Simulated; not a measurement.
Nb$_{2}$O$_{5}$:
```
CELL_PARAMETERS angstrom
      6.43444     1.91018     0.00000
     -6.43444     1.91018     0.00000
     -0.04558     0.00000     3.95773
ATOMIC_POSITIONS crystal
  Nb 0.85338 0.14662 0.93767
  Nb 0.14662 0.85338 0.06233
  O  0.85114 0.14886 0.48676
  O  0.14886 0.85114 0.51324
  O  0.00000 0.00000 0.00000
  O  0.68485 0.31515 0.00376
  O  0.31515 0.68485 0.99624
```

Relaxed with PBEsol. Special points in fractions of this cell's reciprocal vectors: Γ (0.000, 0.000, 0.000); C (0.272, 0.272, 0.000); C2 (-0.272, 0.728, 0.000); Y2 (-0.500, 0.500, 0.000); M2 (-0.500, 0.500, 0.500); D (-0.271, 0.729, 0.500); D2 (0.271, 0.271, 0.500); A (0.000, 0.000, 0.500); L2 (0.000, 0.500, 0.500); V2 (0.000, 0.500, 0.000).

### Question
List the band energies nearest the valence-band maximum at these points for PBEsol in a plane-wave PAW code.

### Answer
In eV from the valence-band maximum; about four levels below and three above (degenerate sets whole), none deeper than 8.9 eV; points with the same levels are listed once.

```csv
k,below,above
Γ,-1.18 -1.00 -0.94 -0.69,2.44 2.71 3.04
C,-1.17 -1.02 -0.99 -0.91,2.66 2.89 3.92
Y2,-1.23 -1.18 -0.97 -0.80,2.17 2.79 2.98
M2,-1.57 -1.54 -1.09 -0.14,3.41 4.70 4.87
D,-1.87 -0.43 -0.12 -0.05,2.97 4.35 4.90
A,-1.86 -1.37 -1.19 -0.20,3.66 4.67 5.03
L2,-1.60 -0.46 -0.16 0.00,2.90 4.42 4.92
V2,-1.19 -1.04 -0.99 -0.90,2.56 2.93 3.82
```

Space group C2/m. The first step of the workflow began from a Materials Project structure, measured or hypothetical; the Crystallography Open Database copy checked does not list it. COD files the formula under space group No. 3, 15, 139, so this cell is another polymorph or a model. Its standing as an ambient phase is unchecked. Symmetry was held in the PBEsol relaxation; its stability against distortions is not shown here. The run is not spin-polarised. Scalar-relativistic: spin–orbit coupling is off unless named, which matters more the heavier the elements.

Potentials: the later of the program's two PAW sets.
